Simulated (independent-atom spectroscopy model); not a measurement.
## X-ray fluorescence of LaAl₃Au

Material: LaAl₃Au, density 6.662 g/cm³ (from a DFT-relaxed cell). Calculated with the Sherman equation for a thick sample under monochromatic light: primary fluorescence only, ideal detector. Only a fixed set of main lines is modelled (Kα, Kβ; from Sc Lℓ, Lη, Lα, Lβ1-4,6,15, Lγ1-3; from Gd Mα and Mβ, which are rough), and Siegbahn partners within 80 eV are merged at their weighted mean. Lines under 1 keV or 0.3 % are left out.

Input settings:

```yaml
task: "xrf"
elements: ["La", "Al", "Au"]
counts: [1, 3, 1]
density: 6.662   # g/cm^3
photon_energy: 30.0   # keV
incidence_angle: 45   # deg
take_off_angle: 45   # deg
```

Conditions: 30 keV photons, incidence 45°, take-off 45° from the surface.

```
energy (keV)  assignment  relative intensity  depth (μm)
       2.121    Au Mα1,2                 1.5        0.67
       2.203       Au Mβ                0.98        0.73
       4.649    La Lα1,2                 2.3         2.0
       5.042      La Lβ1                 1.7         2.4
       5.062      La Lβ4                0.53         2.4
       5.143      La Lβ3                0.84         2.5
       5.384   La Lβ2,15                0.53         2.8
       6.069    La Lγ2,3                0.32         2.4
       8.494       Au Lℓ                 4.1         5.1
       9.628      Au Lα2                11.1         6.8
       9.713      Au Lα1               100.0         6.9
      10.309       Au Lη                 1.9         7.9
      11.160      Au Lβ6                 1.9         9.5
      11.205      Au Lβ4                11.7         9.6
      11.443      Au Lβ1                90.1          10
      11.583   Au Lβ2,15                30.8          10
      11.610      Au Lβ3                14.6          10
      13.382      Au Lγ1                16.5         9.3
      13.709      Au Lγ2                 3.0         9.8
      13.807      Au Lγ3                 3.2         8.2
```

The depth is the 1/e sampling depth of each line in this geometry.

No peak is listed for Al: its lines are not excited, lie outside the range or fall under the cut.
